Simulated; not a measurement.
AlB2 in space group P6/mmm (No. 191; Al on 1a, B on 2d) at seven volumes, PBE (plane waves, PAW), shape and atoms relaxed at each. One row is withheld.

```csv
V (Å³/atom),P (GPa)
7.803,20.69
8.060,12.65
8.317,5.84
8.574,-0.01
8.832,-4.87
9.089,-9.03
9.346,?
```

Fit the shown pressures and predict the withheld one.

P = (3/2)B₀(x^(7/2) − x^(5/2))[1 + (3/4)(B′ − 4)(x − 1)] with x = (V₀/V)^(2/3). Least squares on the six rows gives V₀ = 8.576 Å³/atom, B₀ = 177 GPa, B′ = 4.50. At V = 9.346, x = 0.9443 and P = -12.55 GPa. The run itself gave -12.49 GPa.

The PBE relaxation kept the symmetry of its start.

Potentials: the later of the program's two PAW sets.
